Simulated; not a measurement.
# Nb started on a Ta site and a K vacancy, 3.45 Å apart on the ideal sites in cubic perovskite KTaO3, 39 atoms, charge +1

Method: DFT, PBEsol, PAW, plane waves.

Command:

```sh
dft run in.yaml --threads 2 --pin off --max-ram 20900MiB --runs-dir r --events-out ev --progress --plain --backend cuda --devices 0, --max-vram 18GiB
```

The input less its lattice and atoms:

```yaml
crystal:
  symmetry: { detect: false }
kpoints:
  mp_grid: { grid: [1, 1, 1], shift: [0.25, 0.25, 0.25] }
hamiltonian:
  xc: pbesol
total_charge: 1
scf:
  occupations: { method: fermi_dirac, width: 0.01 }
relax:
  f_tol: 0.03
  max_steps: 80
  escape_saddle: false
  adjacent_minimum: "off"
output:
  forces: true
  eigenvalues: true
  populations: true
  charged_corrections: { epsilon: 200 }
  write_density: true
  write_potential: true
  elf: true
  volumetric_format: npy
```

Start:

```xyz
39
Lattice="7.9709 0.0000 0.0000 0.0000 7.9709 0.0000 0.0000 0.0000 7.9709" Properties=species:S:1:pos:R:3 pbc="T T T"
K     7.9327    7.9646    3.9582
K     7.9466    3.9548    7.9282
K     7.9397    3.9828    3.9886
K     3.9800    0.0312    7.9534
K     3.9692    0.0002    3.9830
K     3.9940    3.9825    0.0186
K     3.9882    3.9754    3.9337
Nb    2.0110    1.9714    1.9952
Ta    2.0419    1.9696    5.9589
Ta    2.0025    5.9776    2.0065
Ta    1.9925    5.9971    5.9664
Ta    5.9698    1.9812    1.9814
Ta    5.9323    1.9638    6.0156
Ta    5.9893    5.9503    2.0108
Ta    5.9755    5.9957    5.9516
O     1.9737    1.9900    7.9452
O     2.0189    2.0171    3.9637
O     1.9958    5.9655    7.9468
O     1.9853    5.9841    3.9994
O     5.9574    1.9935    7.9683
O     5.9694    2.0052    3.9925
O     5.9613    5.9351    0.0072
O     5.9942    5.9785    3.9904
O     0.0115    1.9745    1.9853
O     0.0217    1.9732    5.9729
O     0.0263    5.9835    2.0217
O     0.0075    5.9632    5.9729
O     3.9551    2.0349    2.0163
O     3.9648    1.9810    5.9565
O     4.0101    5.9611    2.0284
O     3.9351    6.0107    5.9614
O     2.0224    0.0071    1.9926
O     2.0358    7.9563    5.9831
O     1.9995    3.9895    2.0024
O     1.9291    3.9919    6.0096
O     5.9858    0.0137    1.9930
O     6.0209    7.9524    5.9557
O     5.9666    3.9851    1.9570
O     5.9889    3.9785    6.0080
```

Steps:

```csv
step,energy less the first (eV),largest force component (eV/Å)
start,0.000,2.400
1,-0.388,0.584
2,-0.539,0.180
3,-0.551,0.073
4,-0.552,0.018
```

A structure on the way, about -0.54 eV from the start:

```
K Nb Ta O
1.0
     7.97088    0.00000    0.00000
     0.00000    7.97088    0.00000
     0.00000    0.00000    7.97088
K Nb Ta O
7 1 7 24
Direct
  0.00002 0.00030 0.49908
  0.99944 0.50035 0.99911
  0.00038 0.49908 0.49883
  0.49850 0.99930 0.99894
  0.49854 0.99982 0.49854
  0.49880 0.49947 0.99928
  0.49823 0.49895 0.49860
  0.24446 0.24452 0.24431
  0.24891 0.24886 0.74921
  0.24765 0.74891 0.24814
  0.24822 0.75197 0.75102
  0.74890 0.24804 0.24868
  0.75197 0.24791 0.75176
  0.75082 0.75121 0.24740
  0.75189 0.75165 0.75067
  0.25534 0.25134 0.00053
  0.25019 0.25096 0.50016
  0.25172 0.74842 0.00025
  0.25138 0.74858 0.50012
  0.74624 0.25243 0.00008
  0.75019 0.24918 0.50012
  0.74801 0.74632 0.99986
  0.74891 0.75017 0.49978
  0.00059 0.25469 0.25239
  0.00039 0.24985 0.74824
  0.00008 0.74627 0.25337
  0.00015 0.74896 0.74581
  0.50048 0.24837 0.25179
  0.50036 0.25076 0.74855
  0.50043 0.75197 0.24932
  0.50000 0.74765 0.75021
  0.25227 0.00005 0.25514
  0.25460 0.99963 0.74662
  0.25276 0.50025 0.24977
  0.24937 0.49961 0.75066
  0.74949 0.00014 0.25203
  0.74544 0.99934 0.74800
  0.74809 0.49994 0.25091
  0.75123 0.49938 0.74914
```

End:

```xyz
39
Lattice="7.9709 0.0000 0.0000 0.0000 7.9709 0.0000 0.0000 0.0000 7.9709" Properties=species:S:1:pos:R:3 pbc="T T T"
K     7.9670    7.9654    3.9772
K     7.9669    3.9773    7.9655
K     7.9679    3.9766    3.9769
K     3.9788    7.9655    7.9652
K     3.9782    7.9665    3.9764
K     3.9782    3.9766    7.9664
K     3.9773    3.9761    3.9758
Nb    1.9300    1.9303    1.9289
Ta    1.9790    1.9777    5.9487
Ta    1.9775    5.9502    1.9764
Ta    1.9739    5.9882    5.9867
Ta    5.9499    1.9772    1.9771
Ta    5.9894    1.9730    5.9876
Ta    5.9878    5.9877    1.9723
Ta    5.9900    5.9893    5.9884
O     2.0221    2.0187    0.0064
O     2.0009    1.9979    3.9956
O     2.0090    5.9667    0.0017
O     1.9930    5.9831    3.9882
O     5.9693    2.0067    0.0017
O     5.9855    1.9903    3.9883
O     5.9584    5.9560    7.9673
O     5.9787    5.9763    3.9825
O     0.0081    2.0190    2.0203
O     0.0034    2.0063    5.9674
O     0.0033    5.9670    2.0075
O     7.9689    5.9559    5.9568
O     3.9977    1.9980    1.9989
O     3.9900    1.9902    5.9837
O     3.9899    5.9832    1.9916
O     3.9841    5.9759    5.9771
O     2.0218    0.0063    2.0199
O     2.0093    0.0010    5.9683
O     2.0009    3.9947    1.9991
O     1.9934    3.9873    5.9838
O     5.9701    0.0012    2.0077
O     5.9585    7.9665    5.9570
O     5.9857    3.9876    1.9919
O     5.9791    3.9815    5.9774
```

The run converged.

Time: 53 s of wall time on one NVIDIA H100 with 2 processor threads, on a host shared with other runs; peak host memory 1.4 GiB.

Question: How much energy did the relaxation gain, and which atom moved most?

Answer: 0.55 eV in 4 steps, from a start with small random displacements (the gain also holds any tilting of the ideal host); atom 8 (Nb) moved 0.11 Å, the median atom 0.04 Å (drift of the whole cell removed).

The run had no spin, and a state with a moment may lie lower. The one k point has no symmetry partners, which can distort the end along one axis.
